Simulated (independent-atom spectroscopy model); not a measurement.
**X-ray reflectivity of InP / Ru / Fe / GaAs**

Model calculation of the specular X-ray reflectivity by Parratt recursion with Névot-Croce roughness and Henke factors; no beam divergence or background; θ is the grazing angle of incidence, not 2θ. Photon energy 6930.3 eV; layers from the top.

| layer | density (g/cm³) | thickness (nm) | roughness of its top (nm) |
| --- | --- | --- | --- |
| InP | 4.37 | 3.3 | 0.53 |
| Ru | 10.6 | 15 | 0.65 |
| Fe | 7.87 | 15.6 | 0.73 |
| GaAs | 5.32 | substrate | 0.48 |

(θ (°), log₁₀ R): (0.080, -0.02), (0.110, -0.02), (0.140, -0.03), (0.170, -0.04), (0.200, -0.05), (0.230, -0.05), (0.260, -0.06), (0.290, -0.07), (0.320, -0.09), (0.350, -0.10), (0.380, -0.12), (0.410, -0.15), (0.440, -0.19), (0.470, -0.26), (0.500, -0.36), (0.530, -0.56), (0.560, -1.00), (0.590, -1.60), (0.620, -1.75), (0.650, -1.89), (0.680, -1.93), (0.710, -1.88), (0.740, -1.99), (0.770, -2.32), (0.800, -2.95), (0.830, -4.28), (0.860, -3.98), (0.890, -3.61), (0.920, -3.67), (0.950, -3.67), (0.980, -3.19), (1.010, -2.83), (1.040, -2.70), (1.070, -2.77), (1.100, -3.06), (1.130, -3.56), (1.160, -3.56), (1.190, -3.31), (1.220, -3.31), (1.250, -3.41)

The reflectivity stays below one half from 0.5° on. Away from its ends the grid shows 4 minima deeper than 0.02 in log₁₀ R, and log₁₀ R is -3.4 at 1.25°.
